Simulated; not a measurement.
KTaO$_{3}$:
```xyz
5
Lattice="3.9901 0.0000 0.0000 0.0000 3.9901 0.0000 0.0000 0.0000 3.9901" Properties=species:S:1:pos:R:3 pbc="T T T"
K      0.0000     0.0000     0.0000
Ta     1.9951     1.9951     1.9951
O      0.0000     1.9951     1.9951
O      1.9951     1.9951     0.0000
O      1.9951     0.0000     1.9951
```

Relaxed with r²SCAN.

### Question
Give charges and volumes of the independent atoms from Bader basins, plane-wave PAW r²SCAN.

### Answer


```json
[
 {"atom": "K1", "Bader charge (e)": "+0.84", "Bader volume (Å³)": "15.4"},
 {"atom": "Ta2", "Bader charge (e)": "+3.04", "Bader volume (Å³)": "9.0"},
 {"atom": "O3", "Bader charge (e)": "-1.29", "Bader volume (Å³)": "13.0"}
]
```

Space group Pm-3m (cubic perovskite). Symmetry was held in the r²SCAN relaxation; phonons on a q-mesh show weakly imaginary modes. The run is not spin-polarised. Spin–orbit coupling is left out wherever it is not named.

Potentials: the later of the program's two PAW sets.
